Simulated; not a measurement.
# Profile along the Ge–Ge line in Ge (space group I4_1/amd)

Ge (space group I4_1/amd)

```
CELL_PARAMETERS angstrom
     -2.55921     2.55921     1.40046
      2.55921    -2.55921     1.40046
      2.55921     2.55921    -1.40046
ATOMIC_POSITIONS crystal
  Ge 0.25000 0.75000 0.50000
  Ge 0.50000 0.50000 0.00000
```

Fields along a shortest Ge–Ge line of a (100) plane (2.65 Å), from Ge to Ge, interpolated on the slice's grid (step about 0.3 Å). Computed with PBEsol (plane waves to 420 eV, PAW, scalar-relativistic). k mesh 19×19×19. Inside the PAW spheres the values are not all-electron values, and peaks at nuclei hang on which shells count as valence. The two Ge atoms are equivalent by symmetry: the unequal densities at the two ends come from the interpolation. Ge was relaxed with its symmetry unable to fall. This structure of Ge comes from the Materials Project and wasn't matched to a measured cell, so whether it has been observed is unchecked; the measured ambient cells at hand have space group No. 227.

```csv
distance from Ge (Å),valence electron density (e/Å³),electron localisation function
0.00,53.69,x
0.13,46.04,x
0.27,25.29,x
0.40,9.97,x
0.53,3.58,0.16
0.66,1.50,0.30
0.80,0.79,0.41
0.93,0.53,0.47
1.06,0.42,0.52
1.19,0.36,0.60
1.32,0.35,0.63
1.46,0.36,0.60
1.59,0.41,0.52
1.72,0.53,0.47
1.86,0.79,0.41
1.99,1.49,0.30
2.12,3.57,0.16
2.25,9.95,x
2.38,25.26,x
2.52,45.99,x
2.65,56.35,x
```

x: too close to a nucleus for the ELF to mean much.

Density on the Ge–Ge line (2.65 Å) at its midpoint: 0.35 e/Å³. ELF at that point: 0.63. ELF maximum in the middle third of the Ge–Ge line: 0.63, 1.3 Å from Ge.
